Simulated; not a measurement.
The relaxation started from an entry of Materials Project.

A relaxed structure of AlPt. Space group P2₁3 (No. 198), AFLOW prototype AB_cP8_198_a_a (B20, as in FeSi). Calculation: PBEsol (plane waves to 420 eV, PAW, scalar-relativistic).

Space group P2₁3 (No. 198); a = 4.8684 Å, b = 4.8684 Å, c = 4.8684 Å, α = 90.00°, β = 90.00°, γ = 90.00°

```
atom  site  symmetry       x       y       z
----  ----  --------  ------  ------  ------
Al      4a       .3.  0.8441  0.8441  0.8441
Pt      4a       .3.  0.1540  0.1540  0.1540
```

```yaml
volume_per_atom: 14.42 Å³
band_gap: no gap (metallic)
Density of states at the Fermi level: about 0.14 states/eV/atom (0.05 eV Fermi–Dirac broadening, 10×10×10 k-mesh)
shortest_distances: Al–Pt 2.60 Å; Pt–Pt 3.01 Å; Al–Al 3.01 Å
k-mesh: 10×10×10
```

Band energies at high-symmetry points (eV from the Fermi level; labels of this space group; no spin-orbit coupling), from −5 eV up to 2.9 eV:

```tsv
point	energies
Γ	-4.65 -4.15 -4.15 -4.14 -4.14 -4.14 -3.16 -3.16 -3.16 -2.08 -2.08 -1.76 -1.76 -1.76 -0.22 -0.22 -0.22
X	-4.86 -4.86 -4.69 -4.69 -4.02 -4.02 -3.41 -3.41 -3.40 -3.40 -2.59 -2.59 -2.36 -2.36 -1.52 -1.52 -0.71 -0.71 1.23 1.23 2.72 2.72
M	-4.94 -4.94 -4.45 -4.45 -3.92 -3.92 -3.73 -3.73 -3.20 -3.20 -3.13 -3.13 -2.43 -2.43 -2.22 -2.22 0.33 0.33 1.30 1.30 2.79 2.79
R	-4.89 -4.89 -4.89 -4.89 -4.41 -4.41 -4.41 -4.41 -2.74 -2.74 -2.74 -2.74 -2.52 -2.52 -2.52 -2.52 -0.82 -0.82 -0.82 -0.82
X1	-4.86 -4.86 -4.69 -4.69 -4.02 -4.02 -3.41 -3.41 -3.40 -3.40 -2.59 -2.59 -2.36 -2.36 -1.52 -1.52 -0.71 -0.71 1.23 1.23 2.72 2.72
```

No spin polarisation in the result.

The run could not lose the symmetry of its start; a randomly shaken copy of 8 atoms returns to this structure.
